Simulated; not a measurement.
Free-standing sheets of FSi2, diamond (111) sheet of 2 bilayers layer and Ta2O5, P2/m layer are relaxed with plane-wave PAW r²SCAN+D4, and their levels computed with HSE06. Aligned at the vacuum level, what band offsets and what type of junction result?

FSi2: VBM -7.00, CBM -5.25 eV; Ta2O5: VBM -8.33, CBM -4.14 eV. Valence offset 1.33 eV (FSi2 higher), conduction offset 1.11 eV (FSi2 lower): type I (straddling).

Natural alignment of Kohn–Sham levels: no interface dipole, strain or quasiparticle shift.

All cells were relaxed under the symmetry of their starts (and spin orders); stability against distortions was not tested throughout. Rows with no word on spin ran without spin polarisation. Scalar-relativistic: spin–orbit coupling is off unless named, which matters more the heavier the elements. Constructed layers (a layer type filled with these elements): FSi2, diamond (111) sheet of 2 bilayers layer.

Potentials: the later of the program's two PAW sets.

Edges and masses are those of Kohn–Sham bands, whose gap is no quasiparticle gap.
